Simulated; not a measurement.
The relaxed structure here is a generated cell of Sn: the first start was made by placing the elements on the sites of a structure type, and the end was not matched to a known phase here, so it may be hypothetical. Known forms of Sn include space group No. 141, 227.

One stationary structure of Sn. Space group P6/mmm (No. 191), AFLOW prototype A_hP1_191_a (A_f, as in Sn). These are r2SCAN (plane waves to 500 eV, PAW, scalar-relativistic) values and carry that method's errors.

```cif
data_Sn
_chemical_formula_sum 'Sn1'
_space_group_name_H-M_alt 'P6/mmm'
_space_group_IT_number 191
_space_group_name_Hall '-P 6 2'
_cell_length_a 3.23264
_cell_length_b 3.23264
_cell_length_c 3.04883
_cell_angle_alpha 90.000
_cell_angle_beta 90.000
_cell_angle_gamma 120.000
loop_
_atom_site_label
_atom_site_type_symbol
_atom_site_symmetry_multiplicity
_atom_site_Wyckoff_symbol
_atom_site_fract_x
_atom_site_fract_y
_atom_site_fract_z
_atom_site_occupancy
Sn1 Sn 1 b 0.00000 0.00000 0.50000 1
```

For Sn, the volume per atom comes out as 27.59 Å³, the band gap is no gap (metallic) and the density of states at the Fermi level is about 0.40 states/eV/atom (0.05 eV Fermi–Dirac broadening, 17×17×15 k-mesh). The shortest distances is Sn–Sn 3.05 Å and the k-mesh is 17×17×15.

No spin polarisation in the result.

The run could not lose the symmetry of its start: the end is stationary, and may be a saddle point rather than a minimum.

It was reached from a disturbed copy of a P6₃/mmc (No. 194) cell (hcp (Mg type)), against which it lies -0.10 eV/atom.
